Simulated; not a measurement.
A relaxation computed with an electronic-structure code, from input to last step.

```yaml
crystal:
  lattice:
    - [2.6721655466, 1.5427754976, 4.419983706]
    - [-2.6721655466, 1.5427754976, 4.419983706]
    - [0.0, -3.0855509953, 4.419983706]
  atoms:
    - { symbol: Ca, position: [0.0, 0.0, 0.0] }
    - { symbol: Ca, position: [0.5, 0.5, 0.5] }
    - { symbol: Ge, position: [0.7508, 0.7508, 0.7508] }
    - { symbol: Ge, position: [0.2508, 0.2508, 0.2508] }
    - { symbol: O, position: [0.2991, 0.1892, 0.7587] }
    - { symbol: O, position: [0.1892, 0.7587, 0.2991] }
    - { symbol: O, position: [0.7587, 0.2991, 0.1892] }
    - { symbol: O, position: [0.7991, 0.2587, 0.6892] }
    - { symbol: O, position: [0.6892, 0.7991, 0.2587] }
    - { symbol: O, position: [0.2587, 0.6892, 0.7991] }
basis:
  ecutwfc: 420
kpoints:
  mp_grid: { grid: [6, 6, 6] }
hamiltonian:
  xc: pbe
scf:
  occupations: { method: gaussian, width: 0.1 }
  lower_state_search: "off"
output:
  forces: true
  stress: true
  eigenvalues: true
relax:
  adjacent_minimum: "off"
  f_tol: 0.04
  max_steps: 70
  cell: { stress_tol: 0.4 }
```

```bash
dft run input.yaml --threads 1 --pin off --max-ram 2560MiB --backend cpu --events-out ev --progress --plain --runs-dir out
```

Level of theory: DFT PBE, scalar-relativistic, plane waves, PAW.

Of 15 frames 10 are shown, positions in Å and forces in eV/Å; the SCF threshold varies from step to step. Steps run on the plane waves of an earlier cell, with a Pulay correction in the pressure. The basis is chosen afresh for the last frame, the zero of the energies, and at times for earlier ones too; energy and pressure step there, also at an unchanged geometry. Here that happened at steps 9 (-45 meV/atom, 4.1 GPa), 13 (-7 meV/atom, 0.3 GPa); the frames before carry an error of that size.

```xyz
10
Lattice="2.6722 1.5428 4.4200 -2.6722 1.5428 4.4200 0.0000 -3.0856 4.4200" Properties=species:S:1:pos:R:3:forces:R:3 pbc="T T T" step=1 free_energy_over_end_meV_per_atom=2069.25 pressure_GPa=45.47
Ca    0.0000    0.0000    0.0000    0.0000    0.0000   -2.8459
Ca    0.0000    0.0000    6.6300    0.0000    0.0000   -2.8459
Ge    0.0000    0.0000    9.9556    0.0000    0.0000   -0.1104
Ge    0.0000    0.0000    3.3256    0.0000    0.0000   -0.1104
O     0.2937   -1.5877    5.5117    2.0562    1.5043    0.9854
O    -1.5218    0.5395    5.5117    0.2747   -2.5328    0.9854
O     1.2281    1.0482    5.5117   -2.3309    1.0285    0.9854
O     1.4440   -0.4946    7.7217    2.3309    1.0285    0.9854
O    -0.2937    1.4979    7.7217   -2.0562    1.5043    0.9854
O    -1.1504   -1.0033    7.7217   -0.2747   -2.5328    0.9854
10
Lattice="2.8682 1.6559 4.7753 -2.8682 1.6559 4.7753 0.0000 -3.3119 4.7753" Properties=species:S:1:pos:R:3:forces:R:3 pbc="T T T" step=3 free_energy_over_end_meV_per_atom=1063.42 pressure_GPa=-3.45
Ca    0.0000    0.0000    0.0006    0.0000    0.0000   -0.5574
Ca    0.0000    0.0000    7.1636    0.0000    0.0000   -0.5574
Ge    0.0000    0.0000   10.7201    0.0000    0.0000   -0.1315
Ge    0.0000    0.0000    3.5571    0.0000    0.0000   -0.1315
O     0.6629   -1.6778    5.9666    4.1989    0.2357    0.2296
O    -1.7845    0.2648    5.9666   -1.8953   -3.7542    0.2296
O     1.1216    1.4130    5.9666   -2.3035    3.5185    0.2296
O     1.7466   -0.2429    8.3542    2.3035    3.5185    0.2296
O    -0.6629    1.6340    8.3542   -4.1989    0.2357    0.2296
O    -1.0836   -1.3911    8.3542    1.8953   -3.7542    0.2296
10
Lattice="2.8772 1.6611 4.8717 -2.8772 1.6611 4.8717 0.0000 -3.3223 4.8717" Properties=species:S:1:pos:R:3:forces:R:3 pbc="T T T" step=4 free_energy_over_end_meV_per_atom=528.08 pressure_GPa=-11.94
Ca    0.0000    0.0000   -0.0009    0.0000    0.0000   -0.2314
Ca    0.0000    0.0000    7.3066    0.0000    0.0000   -0.2314
Ge    0.0000    0.0000   10.9233    0.0000    0.0000    0.0569
Ge    0.0000    0.0000    3.6158    0.0000    0.0000    0.0569
O     0.8752   -1.6780    6.0918    4.0398    0.0645    0.0582
O    -1.8908    0.0810    6.0918   -1.9641   -3.5308    0.0582
O     1.0155    1.5969    6.0918   -2.0757    3.4664    0.0582
O     1.8617   -0.0642    8.5277    2.0757    3.4664    0.0582
O    -0.8752    1.6443    8.5277   -4.0398    0.0645    0.0582
O    -0.9864   -1.5801    8.5277    1.9641   -3.5308    0.0582
10
Lattice="2.8125 1.6238 4.9969 -2.8125 1.6238 4.9969 0.0000 -3.2476 4.9969" Properties=species:S:1:pos:R:3:forces:R:3 pbc="T T T" step=6 free_energy_over_end_meV_per_atom=74.96 pressure_GPa=-1.52
Ca    0.0000    0.0000   -0.0429    0.0000    0.0000   -0.0139
Ca    0.0000    0.0000    7.4525    0.0000    0.0000   -0.0139
Ge    0.0000    0.0000   11.1901    0.0000    0.0000    0.0256
Ge    0.0000    0.0000    3.6948    0.0000    0.0000    0.0256
O     1.0745   -1.6769    6.2670    0.7120    0.0277   -0.0038
O    -1.9895   -0.0921    6.2670   -0.3320   -0.6305   -0.0038
O     0.9150    1.7690    6.2670   -0.3800    0.6028   -0.0038
O     1.8976    0.1452    8.7655    0.3800    0.6028   -0.0038
O    -1.0745    1.5707    8.7655   -0.7120    0.0277   -0.0038
O    -0.8230   -1.7159    8.7655    0.3320   -0.6305   -0.0038
10
Lattice="2.8069 1.6206 5.0415 -2.8069 1.6206 5.0415 0.0000 -3.2411 5.0415" Properties=species:S:1:pos:R:3:forces:R:3 pbc="T T T" step=7 free_energy_over_end_meV_per_atom=69.98 pressure_GPa=0.08
Ca    0.0000    0.0000   -0.0539    0.0000    0.0000    0.0034
Ca    0.0000    0.0000    7.5084    0.0000    0.0000    0.0034
Ge    0.0000    0.0000   11.2623    0.0000    0.0000    0.0466
Ge    0.0000    0.0000    3.7000    0.0000    0.0000    0.0466
O     1.0958   -1.6897    6.3358   -0.0748   -0.0167   -0.0166
O    -2.0113   -0.1042    6.3358    0.0230    0.0731   -0.0166
O     0.9154    1.7939    6.3358    0.0519   -0.0565   -0.0166
O     1.8915    0.1733    8.8566   -0.0519   -0.0565   -0.0166
O    -1.0958    1.5514    8.8566    0.0748   -0.0167   -0.0166
O    -0.7957   -1.7247    8.8566   -0.0230    0.0731   -0.0166
10
Lattice="2.8091 1.6218 5.0382 -2.8091 1.6218 5.0382 0.0000 -3.2437 5.0382" Properties=species:S:1:pos:R:3:forces:R:3 pbc="T T T" step=9 free_energy_over_end_meV_per_atom=24.65 pressure_GPa=4.17
Ca    0.0000    0.0000   -0.0314    0.0000    0.0000    0.0023
Ca    0.0000    0.0000    7.5258    0.0000    0.0000    0.0023
Ge    0.0000    0.0000   11.2970    0.0000    0.0000   -0.0005
Ge    0.0000    0.0000    3.7398    0.0000    0.0000   -0.0005
O     1.0936   -1.6577    6.3100   -0.0048    0.0041   -0.0006
O    -1.9824   -0.1182    6.3100    0.0060    0.0021   -0.0006
O     0.8888    1.7759    6.3100   -0.0011   -0.0062   -0.0006
O     1.9202    0.1541    8.8291    0.0011   -0.0062   -0.0006
O    -1.0936    1.5859    8.8291    0.0048    0.0041   -0.0006
O    -0.8267   -1.7400    8.8291   -0.0060    0.0021   -0.0006
10
Lattice="2.8013 1.6173 5.2520 -2.8013 1.6173 5.2520 0.0000 -3.2347 5.2520" Properties=species:S:1:pos:R:3:forces:R:3 pbc="T T T" step=10 free_energy_over_end_meV_per_atom=10.94 pressure_GPa=1.10
Ca    0.0000    0.0000   -0.0142    0.0000    0.0000   -0.0098
Ca    0.0000    0.0000    7.8638    0.0000    0.0000   -0.0098
Ge    0.0000    0.0000   11.8128    0.0000    0.0000   -0.0572
Ge    0.0000    0.0000    3.9348    0.0000    0.0000   -0.0572
O     1.0734   -1.6308    6.5596    0.3321    0.0394    0.0225
O    -1.9490   -0.1142    6.5596   -0.1319   -0.3073    0.0225
O     0.8756    1.7450    6.5596   -0.2002    0.2679    0.0225
O     1.9257    0.1277    9.1857    0.2002    0.2679    0.0225
O    -1.0734    1.6039    9.1857   -0.3321    0.0394    0.0225
O    -0.8523   -1.7315    9.1857    0.1319   -0.3073    0.0225
10
Lattice="2.8045 1.6192 5.4137 -2.8045 1.6192 5.4137 0.0000 -3.2383 5.4137" Properties=species:S:1:pos:R:3:forces:R:3 pbc="T T T" step=12 free_energy_over_end_meV_per_atom=8.10 pressure_GPa=0.05
Ca    0.0000    0.0000   -0.0040    0.0000    0.0000   -0.0140
Ca    0.0000    0.0000    8.1165    0.0000    0.0000   -0.0140
Ge    0.0000    0.0000   12.1708    0.0000    0.0000    0.0202
Ge    0.0000    0.0000    4.0502    0.0000    0.0000    0.0202
O     1.0853   -1.6174    6.7599   -0.0188   -0.0044   -0.0022
O    -1.9434   -0.1312    6.7599    0.0055    0.0185   -0.0022
O     0.8581    1.7486    6.7599    0.0132   -0.0140   -0.0022
O     1.9464    0.1294    9.4667   -0.0132   -0.0140   -0.0022
O    -1.0853    1.6209    9.4667    0.0188   -0.0044   -0.0022
O    -0.8611   -1.7503    9.4667   -0.0055    0.0185   -0.0022
10
Lattice="2.8045 1.6192 5.4137 -2.8045 1.6192 5.4137 0.0000 -3.2383 5.4137" Properties=species:S:1:pos:R:3:forces:R:3 pbc="T T T" step=13 free_energy_over_end_meV_per_atom=0.70 pressure_GPa=0.35
Ca    0.0000    0.0000   -0.0040    0.0000    0.0000   -0.0138
Ca    0.0000    0.0000    8.1165    0.0000    0.0000   -0.0138
Ge    0.0000    0.0000   12.1708    0.0000    0.0000    0.0203
Ge    0.0000    0.0000    4.0502    0.0000    0.0000    0.0203
O     1.0853   -1.6174    6.7599   -0.0196   -0.0045   -0.0022
O    -1.9434   -0.1312    6.7599    0.0059    0.0192   -0.0022
O     0.8581    1.7486    6.7599    0.0137   -0.0147   -0.0022
O     1.9464    0.1294    9.4667   -0.0137   -0.0147   -0.0022
O    -1.0853    1.6209    9.4667    0.0196   -0.0045   -0.0022
O    -0.8611   -1.7503    9.4667   -0.0059    0.0192   -0.0022
10
Lattice="2.7982 1.6156 5.4817 -2.7982 1.6156 5.4817 0.0000 -3.2311 5.4817" Properties=species:S:1:pos:R:3:forces:R:3 pbc="T T T" step=15 free_energy_over_end_meV_per_atom=0.00 pressure_GPa=0.03
Ca    0.0000    0.0000   -0.0075    0.0000    0.0000    0.0006
Ca    0.0000    0.0000    8.2151    0.0000    0.0000    0.0006
Ge    0.0000    0.0000   12.3266    0.0000    0.0000   -0.0006
Ge    0.0000    0.0000    4.1040    0.0000    0.0000   -0.0006
O     1.0785   -1.6159    6.8450    0.0000    0.0005    0.0000
O    -1.9387   -0.1261    6.8450    0.0004   -0.0003    0.0000
O     0.8602    1.7420    6.8450   -0.0005   -0.0002    0.0000
O     1.9381    0.1264    9.5859    0.0005   -0.0002    0.0000
O    -1.0785    1.6152    9.5859    0.0000    0.0005    0.0000
O    -0.8596   -1.7416    9.5859   -0.0004   -0.0003    0.0000
```

The start puts this composition into another compound's structure type, which needn't suit it. The cell swells from 10.9 to 14.9 Å³ an atom, so the end can be far from any stable crystal. At the end the space group is R-3c (tolerance 0.05 Å).

It took 6.1 min on 1 thread of Intel(R) Xeon(R) Processor @ 2.70GHz (shared host), peak memory 0.54 GiB.

